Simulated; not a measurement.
GeMo (CsCl type), relaxed with PBE (plane waves, PAW): a = 3.1260 Å, b = 3.1260 Å, c = 3.1260 Å, α = 90.00°, β = 90.00°, γ = 90.00°.

ΔH_f (eV/atom): 0.13
B₀ by P(V) fit (GPa): 185

Q: The same phase is relaxed and computed with r²SCAN in the same code. What are the cell and these values now?

A: a = b = c = 3.1062 Å, α = β = γ = 90.00°.

- ΔH_f (eV/atom) = 0.20
- B₀ by P(V) fit (GPa) = 200

Constructed cells (a structure type filled with these elements, in neither database checked): GeMo, CsCl type. All cells were relaxed under the symmetry of their starts (and spin orders); stability against distortions was not tested throughout. Named crystals with no word on spin ran without spin polarisation. Spin–orbit coupling is left out wherever it is not named.

Potentials: the earlier of the program's two PAW sets. The files were generated under PBE; for other functionals the program regenerates the frozen cores, and for LDA and PBEsol the local potential too.

The program is a plane-wave DFT code.

Formation energies count from the lowest solids of the elements computed at the same level, not from gases.
